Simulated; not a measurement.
# MgZrO3 (Ama2) at 2 levels of theory

One geometry, relaxed with PBE; plane waves with PAW potentials, scalar-relativistic. No spin polarisation. Gaps are the least over mesh and band path; pressure is positive in compression.

```
Mg Zr O
1.0
     8.28053    0.00000    0.00000
     0.00000    2.69694    2.62298
     0.00000   -2.69694    2.62298
Mg Zr O
2 2 6
Direct
  0.75000 0.96179 0.00137
  0.25000 0.00137 0.96179
  0.00000 0.49791 0.49791
  0.50000 0.49791 0.49791
  0.75000 0.79014 0.49722
  0.08646 0.98344 0.39239
  0.91354 0.39239 0.98344
  0.41354 0.98344 0.39239
  0.58646 0.39239 0.98344
  0.25000 0.49722 0.79014
```

```csv
level,cutoff (eV),k mesh,gap (eV),pressure (GPa)
PBE,420,4×6×6,3.60,0.0
```

Problem. What comes out on the same cell with r2SCAN?

Solution.
| level | cutoff (eV) | k mesh | gap (eV) | pressure (GPa) |
| --- | --- | --- | --- | --- |
| r2SCAN | 500 | 4×6×6 | 4.09 | -3.8 |

The structure comes from a generated guess; another structure or a mixture of phases may lie lower.

Wall times with 10 atoms in the input, where recorded: PBE cell relaxation, 34 s; PBE single point, 2.1 min; r2SCAN single point, 2.7 min. They ran on one thread of AMD EPYC 9R45 (Zen 5). The times give a sense of scale, and aren't a controlled comparison. The hosts were shared, and the program was a development build.
